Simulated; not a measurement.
In DFT-PBE with PAW potentials, Bi2TeSe2 in the trigonal phase (R-3m; Bi on 6c, Te on 3a, Se on 6c) relaxes to a = 4.282 Å, c = 31.557 Å. Te has 6 nearest neighbours from 3.27 Å (octahedral); Se has 3 nearest neighbours from 2.90 Å (trigonal pyramidal). Its formation energy from the elements is -0.31 eV/atom, with no fitted shifts.

The Kohn–Sham gap is 0.90 eV (indirect). The electron mass is 0.091, 0.091, 2.6 mₑ (principal values). The hole mass is 0.48, 0.96, 1.5 mₑ (principal values).

The workflow started from a Materials Project entry (that database holds measured and hypothetical structures alike); the Crystallography Open Database files this formula in space group No. 166, but the cells were not matched. Its standing as an ambient phase is unchecked. Symmetry was held in the PBE relaxation; whether a distortion lowers the energy is not shown. A crystal of weakly bound layers computed without a dispersion correction: the cell and the soft elastic constants depend strongly on that. The references are the lowest solids computed at this level, not always the standard phases. Scalar-relativistic: spin–orbit coupling is off unless named, which matters more the heavier the elements.

Potentials: the later of the program's two PAW sets.
